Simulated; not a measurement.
Unnamed-code input:

Unnamed-code input:
```yaml
crystal:
  lattice:
    - [0.0, 3.2047202088, 3.2047202088]
    - [3.2047202088, 0.0, 3.2047202088]
    - [3.2047202088, 3.2047202088, 0.0]
  atoms:
    - { symbol: Sn, position: [0.0, 0.0, 0.0] }
    - { symbol: Te, position: [0.5, 0.5, 0.5] }
kpoints:
  mp_grid: { grid: [8, 8, 8] }
  band_path:
    path:
      - [[0.0, 0.0, 0.0], [0.5, 0.0, 0.5], [0.625, 0.25, 0.625]]  # Γ-X-U
      - [[0.375, 0.375, 0.75], [0.0, 0.0, 0.0], [0.5, 0.5, 0.5], [0.5, 0.25, 0.75], [0.5, 0.0, 0.5]]  # K-Γ-L-W-X
      - [VBM, CBM]
    npoints: 18
basis: { xc_grid: 2 }
hamiltonian:
  xc: pbe
  pseudopotentials: { kind: paw }
scf:
  n_extra_bands: 8
  convergence: { dr2_threshold: 0.0000000001 }
  occupations: { method: fixed }
checkpoint: { write: static.run }
output:
  forces: true
  stress: true
  eigenvalues: true
  cutoff_correction: 700 eV
  dos:
    e_range: [-15.0, 12.0]
    de: 0.05
    nscf_kmesh: { grid: [11, 11, 11] }
    projected: { site_lists: { cell: [Sn, Te] } }
```

Output (shortened):

```
Pseudopotentials: kind: paw
Pseudopotential: Sn, paw, valence charge 14
Pseudopotential: Te, paw, valence charge 16
Functional definition: PBE
Crystal: 2 atoms, lattice volume = 65.826 Å³
Basis set: ecut = 420 eV, 1243 PW (Γ), exchange–correlation on 64×64×64 points (8 copies of the dense FFT grid, shifted against one another)
Bands: 23, of which v1, the nominal top of the filled ones, is band 15 counted from 1 (14 counted from 0)
Symmetry: 48 space group operations
Space group: Fm-3m (ITA 225), of the structure as read, at distance tolerance 4.0e-5 Å
k-points: 29 of 512
Initial wavefunctions: pseudopotential atomic-orbital guess
Eigensolver: davidson
Functional: x = pbe(κ = 0.804, μ = 0.2195149727645171), c = pbe(β = 0.06672455060314922)
SCF iter   1: F=—  HF=-13004.746620 eV  |F-HF|=—  |Δ(HF+E_count)|=         —  Δρ=5.90e-4  dr2=1.98e-4  ethr=1.77e-3  ⟨swp⟩=5.0  Hψ=2663  notcnv=0  defer=162
all-band conjugate gradients solve this SCF's bands
preconditioner: auto → none
SCF iter   2: F=—  HF=-13004.745162 eV  |F-HF|=—  |Δ(HF+E_count)|=   1.46e-3  Δρ=4.18e-4  dr2=7.67e-5  ethr=6.59e-7  ⟨swp⟩=3.1  Hψ=1566  notcnv=0  defer=167
SCF iter   3: F=—  HF=-13004.745164 eV  |F-HF|=—  |Δ(HF+E_count)|=   2.01e-6  Δρ=2.19e-4  dr2=1.61e-5  ethr=2.56e-7  ⟨swp⟩=2.5  Hψ=948  notcnv=0  defer=157
SCF iter   4: F=—  HF=-13004.745195 eV  |F-HF|=—  |Δ(HF+E_count)|=   3.10e-5  Δρ=8.70e-5  dr2=4.50e-6  ethr=5.37e-8  ⟨swp⟩=2.0  Hψ=1016  notcnv=0  defer=145
SCF iter   5: F=—  HF=-13004.745194 eV  |F-HF|=—  |Δ(HF+E_count)|=   1.58e-6  Δρ=5.74e-5  dr2=2.01e-6  ethr=1.50e-8  ⟨swp⟩=2.0  Hψ=821  notcnv=0  defer=100
SCF iter   6: F=—  HF=-13004.745192 eV  |F-HF|=—  |Δ(HF+E_count)|=   1.56e-6  Δρ=1.19e-5  dr2=7.50e-8  ethr=6.70e-9  ⟨swp⟩=2.0  Hψ=1007  notcnv=0  defer=96
SCF iter   7: F=—  HF=-13004.745192 eV  |F-HF|=—  |Δ(HF+E_count)|=   5.16e-8  Δρ=4.05e-6  dr2=8.85e-9  ethr=2.50e-10  ⟨swp⟩=2.4  Hψ=993  notcnv=0  defer=96
SCF iter   8: F=—  HF=-13004.745192 eV  |F-HF|=—  |Δ(HF+E_count)|=   6.82e-9  Δρ=9.51e-7  dr2=5.21e-10  ethr=2.95e-11  ⟨swp⟩=2.0  Hψ=1007  notcnv=0  defer=96
SCF iter   9: F=-13004.745192 eV  HF=-13004.745192 eV  |F-HF|=2.73e-11  |Δ(HF+E_count)|=  4.17e-10  Δρ=1.50e-7  dr2=1.34e-11  ethr=1.00e-12  ⟨swp⟩=12.0  Hψ=4310  notcnv=0
SCF 1 converged in 9 iterations: F = -13004.745192 eV  dr2 = 1.34e-11
NSCF: frozen V_eff on 16 k-points
NSCF: frozen V_eff on 16 k-points
NSCF: frozen V_eff on 16 k-points
NSCF: frozen V_eff on 9 k-points
NSCF: frozen V_eff on 8 k-points
NSCF: frozen V_eff on 13 k-points
NSCF: frozen V_eff on 10 k-points
NSCF: frozen V_eff on 6 k-points
NSCF: frozen V_eff on 5 k-points
NSCF: frozen V_eff on 3 k-points
NSCF: frozen V_eff on 129 k-points
NSCF: frozen V_eff on 56 k-points
SCF converged after 9 iterations
Free energy (F): -13004.745192 eV
Harris-Foulkes:  -13004.745192 eV  (|F-HF|=2.73e-11)
Internal energy: -13004.745192 eV  (E = F + TS)
E sigma→0 (E₀):  -13004.745192 eV
Estimated correction to a cutoff of 700 eV: -0.001772 eV
Fermi energy:    8.927557 eV
--- Per-component energies (eV) ---
  E_band       = -372.708237
  E_kinetic    = 364.928543
  E_local      = -2230.923972  (includes V_loc(G=0)·N_el)
  E_nonlocal   = -343.138078
  E_hartree    = 1383.294013
  E_xc         = -507.233910
  E_vxc        = -200.251410  (∫ρ·V_xc dr)
  E_paw        = -8795.357516  (= ΣΔE_a)
  E_vpaw       = -729.910878  (= ΣTr[D̂ρ^β])
  E_aug_tail   = -0.000204  (compensation charges beyond the density's cutoff)
  E_ewald      = -2876.314068
  E_smearing   =  0.000000  (= −TS)
  E_closure    = 0.000000  (closes the sum)
  Σ components = -13004.745192   (vs F -13004.745192, Δ=0.00e0)
  [band-id]    e_kinetic+e_local+e_nonlocal+2·e_hartree+e_vxc+e_vpaw+e_augmentation_tail = -372.707973   (vs E_band -372.708237, Δ=2.64e-4)
--- Forces (eV/Å), atoms counted from 1 ---
  atom   1  Sn     0.00000000     0.00000000     0.00000000
  atom   2  Te     0.00000000     0.00000000     0.00000000
  max |Σ_I F_I| component: 0.0 eV/Å
--- Stress (GPa, compression-positive) ---
        0.064158       0.000000       0.000000
        0.000000       0.064158       0.000000
        0.000000       0.000000       0.064158
  P = ⅓ Tr σ = 0.0642 GPa (0.642 kbar)
  The stress holds the Pulay correction. Without it, at fixed plane waves, as pw.x and ABINIT print it: P = 0.0386 GPa
  The stress includes an estimate of the error left by incomplete SCF convergence (largest component -0.0001 GPa).
--- Band table (eV; the first three rows and the last of 29) ---
  k-point 0: bands = ["-27.9888", "-27.9888", "-27.9858", "-27.9858", "-27.9858", "-12.9600", "-12.9600", "-12.9578", "-12.9578", "-12.9578", "-3.5045", "4.0597", "6.9268", "6.9268", "6.9268", "12.1741", "12.1741", "12.1741", "13.7965", "13.7965", "13.7965", "15.8144", "15.8144"]
  k-point 1: bands = ["-27.9888", "-27.9888", "-27.9858", "-27.9857", "-27.9857", "-12.9606", "-12.9606", "-12.9577", "-12.9571", "-12.9571", "-3.3831", "3.4739", "6.9498", "6.9498", "7.3251", "11.5519", "11.5519", "11.5608", "13.7331", "14.1053", "14.1053", "16.7207", "16.7207"]
  k-point 2: bands = ["-27.9888", "-27.9888", "-27.9857", "-27.9856", "-27.9856", "-12.9623", "-12.9623", "-12.9572", "-12.9551", "-12.9551", "-3.0439", "2.3480", "7.0311", "7.0311", "7.9438", "10.5184", "10.5184", "10.5256", "14.1244", "14.9662", "14.9662", "18.6412", "18.6412"]
  k-point 28: bands = ["-27.9890", "-27.9885", "-27.9854", "-27.9854", "-27.9848", "-12.9693", "-12.9604", "-12.9552", "-12.9552", "-12.9494", "-2.0147", "1.7226", "4.4193", "4.4193", "8.1141", "9.7835", "13.5253", "13.5253", "14.8113", "14.8113", "19.1532", "19.7286", "20.3912"]
  band table: 23 of 23 bands, residual norms ≤ 1.0e-3 eV
```

Cost: very roughly 9 core-seconds on shared cores.

The cell was relaxed with PBE under the symmetry of its start. Scalar-relativistic: spin–orbit coupling is off unless named, which matters more the heavier the elements.

Potentials: the later of the program's two PAW sets.

The unnamed code is a plane-wave DFT program.
